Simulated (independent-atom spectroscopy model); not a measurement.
Simulated ion backscattering from a thin film (Rutherford cross sections with L'Ecuyer screening, mean atomic weights, no energy loss or resonances); ideal resolution, and atoms about as light as the ion give no peak. Conditions: 2 MeV ⁴He ions, scattering angle 150°.

Q: Which composition gives this spectrum?

```tsv
energy (keV)	relative intensity
1763	31.6
1813	100.0
```

In this model the signal per atom, relative to the largest, is 0.631 for the peak at 1763, 1.00 for the peak at 1813.

A. EuSn
B. Eu₂Sn
C. Eu₃Sn₅
D. Eu₃Sn

A: B. Assignments: 1763 Sn, 1813 Eu. Intensity over signal per atom gives Sn 31.6/0.631 ≈ 50, Eu 100.0/1.00 ≈ 100, in the ratio 1 : 2.
